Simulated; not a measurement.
MnPt₃ (Cu3Au type, Pm-3m), r²SCAN (plane waves, PAW), all energies at zero smearing, with the estimated change up to a 700 eV cutoff added, with one set of potentials and settings (totals compare only within such a set). Cell of 4 atoms (1 Mn, 3 Pt): -41516.428 eV.

| element | reference phase | E (eV/atom) |
|---|---|---|
| Mn | Cmcm, 4 atoms in the cell, spin-polarised | -3904.0010 |
| Pt | Fm-3m, 1 atoms in the cell | -12536.7848 |

Formation energy per atom, worked out: (-41516.428 − 1×(-3904.0010) − 3×(-12536.7848))/4 = -0.518 eV/atom (-50 kJ per mol of atoms), at 0 K, without zero-point energy or fitted corrections.

The workflow started from an entry of the Crystallography Open Database (COD). Its standing as an ambient phase is unchecked. Symmetry was held in the r²SCAN relaxation; whether a distortion lowers the energy is not shown. Magnetic state: ferromagnetic, the only order run, not a proven ground state. Other orbital occupations within this spin state were not tried. The references are the lowest solids computed at this level, not always the standard phases. The manganese reference at this level is an antiferromagnetic Cmcm phase, not α-Mn (plain r²SCAN puts it about 0.13 eV/atom below the α-Mn state found). Scalar-relativistic: spin–orbit coupling is off unless named, which matters more the heavier the elements.

Potentials: the later of the program's two PAW sets.
